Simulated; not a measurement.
BaCdAsF:
```
CELL_PARAMETERS angstrom
      4.42533     0.00000     0.00000
      0.00000     4.42533     0.00000
      0.00000     0.00000     9.58429
ATOMIC_POSITIONS crystal
  Ba 0.00000 0.50000 0.84678
  Ba 0.50000 0.00000 0.15322
  Cd 0.50000 0.50000 0.50000
  Cd 0.00000 0.00000 0.50000
  As 0.00000 0.50000 0.32392
  As 0.50000 0.00000 0.67608
  F  0.50000 0.50000 0.00000
  F  0.00000 0.00000 0.00000
```

Relaxed with r²SCAN.

**Question.** Give charges and volumes of the independent atoms from Bader basins, r²SCAN in a plane-wave PAW code.

**Answer.** 

```csv
atom,Bader charge (e),Bader volume (Å³)
Ba1,+1.57,25.5
Cd3,+0.43,20.6
As5,-1.14,32.5
F7,-0.86,15.2
```

Space group P4/nmm. The first step of the workflow began from a Materials Project structure, measured or hypothetical; the Crystallography Open Database copy checked does not list it. Its standing as an ambient phase is unchecked. Symmetry was held in the r²SCAN relaxation; whether a distortion lowers the energy is not shown. Scalar-relativistic: spin–orbit coupling is off unless named, which matters more the heavier the elements.

Potentials: the later of the program's two PAW sets.
